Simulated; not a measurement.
## Varying the input for Fe₂Ge

The reference input for the program (plane-wave DFT with PAW):

```yaml
crystal:
  lattice:
    - [4.1636340796, 0.0, 0.0]
    - [-2.0818170398, 3.605812885, 0.0]
    - [0.0, 0.0, 2.626466]
  atoms:
    - { symbol: Fe, position: [0.66666667, 0.33333333, 0.5], spin: 4.0 }
    - { symbol: Fe, position: [0.33333333, 0.66666667, 0.5], spin: 4.0 }
    - { symbol: Ge, position: [0.0, 0.0, 0.0] }
basis:
  ecutwfc: 420
kpoints:
  mp_grid: { grid: [6, 6, 6] }
hamiltonian:
  xc: pbe
scf:
  occupations: { method: gaussian, width: 0.1 }
  lower_state_search: "off"
output:
  forces: true
  stress: true
  eigenvalues: true
  populations: true
magnetization:
  spin_polarized: true
```

Command:

```bash
dft run input.yaml --threads 1 --pin off --max-ram 1331MiB --backend cpu --events-out ev --progress --plain --runs-dir out
```

The run converges in 11 SCF iterations on 28 irreducible k-points: pressure -0.85 GPa, no gap, cell moment 4.98 μB.

These settings were drawn at random to show what each does; none of the numbers is a converged property of the crystal. Each trial's input is given as a difference from the reference's; energies are extrapolated to zero smearing where there is one, and pressure is positive in compression.

Trial 1:

```diff
 crystal:
   atoms:
-    - { symbol: Fe, position: [0.66666667, 0.33333333, 0.5], spin: 4.0 }
-    - { symbol: Fe, position: [0.33333333, 0.66666667, 0.5], spin: 4.0 }
-    - { symbol: Ge, position: [0.0, 0.0, 0.0] }
+    - { symbol: Fe, position: [1.0666666667, 1.0793333333, 0.581], spin: 2.68 }
+    - { symbol: Fe, position: [0.7333333333, 1.4126666667, 0.581], spin: 2.68 }
+    - { symbol: Ge, position: [0.4, 0.746, 0.081] }
 basis:
-  ecutwfc: 420
+  ecutwfc: "0.4 keV"
 scf:
-  occupations: { method: gaussian, width: 0.1 }
+  occupations: { method: cold, width: 0.003 }
+  max_iter: 74
```

The program refuses the input:

```text
Error: YAML parse error: error: line 11 column 12: unknown unit factor `keV`
```

Next try, with these keys changed back:

```diff
 basis:
-  ecutwfc: "0.4 keV"
+  ecutwfc: 420
```

The run converges in 13 SCF iterations on 28 irreducible k-points: energy 0.04 meV per atom above the reference, pressure -0.68 GPa, no gap, cell moment 5.01 μB. It warns that the state wasn't tested for a lower one.

Trial 2:

```diff
 crystal:
   atoms:
-    - { symbol: Fe, position: [0.66666667, 0.33333333, 0.5], spin: 4.0 }
-    - { symbol: Fe, position: [0.33333333, 0.66666667, 0.5], spin: 4.0 }
+    - { symbol: Fe, position: [0.6666666667, 0.3333333333, 0.5], spin: 2.68 }
+    - { symbol: Fe, position: [0.3333333333, 0.6666666667, 0.5], spin: 2.68 }
 basis:
+  ecutrho_ratio: 4
 kpoints:
-  mp_grid: { grid: [6, 6, 6] }
+  mp_grid: { grid: [3, 3, 2], shift: [0.5, 0.5, 0.5] }
```

The run converges in 14 SCF iterations on 4 irreducible k-points: energy 182 meV per atom above the reference, pressure -4.78 GPa, largest force 0.184 eV/Å, no gap, cell moment 4.67 μB. It warns that the mesh lowers the symmetry.

Trial 3:

```diff
 crystal:
   atoms:
-    - { symbol: Fe, position: [0.66666667, 0.33333333, 0.5], spin: 4.0 }
-    - { symbol: Fe, position: [0.33333333, 0.66666667, 0.5], spin: 4.0 }
+    - { symbol: Fe, position: [0.6666666667, 0.3333333333, 0.5], spin: 2.68 }
+    - { symbol: Fe, position: [0.3333333333, 0.6666666667, 0.5], spin: 2.68 }
 kpoints:
-  mp_grid: { grid: [6, 6, 6] }
+  mp_grid: { grid: [3, 3, 4] }
```

The run converges in 14 SCF iterations on 9 irreducible k-points: energy 7.26 meV per atom above the reference, pressure -1.81 GPa, no gap, cell moment 4.74 μB.

Cost: 4 of the runs behind this (PBE single point; inputs of 3 atoms) needed 5.4 to 17 s of wall time each, on one thread (processor not recorded). The program was a development build.
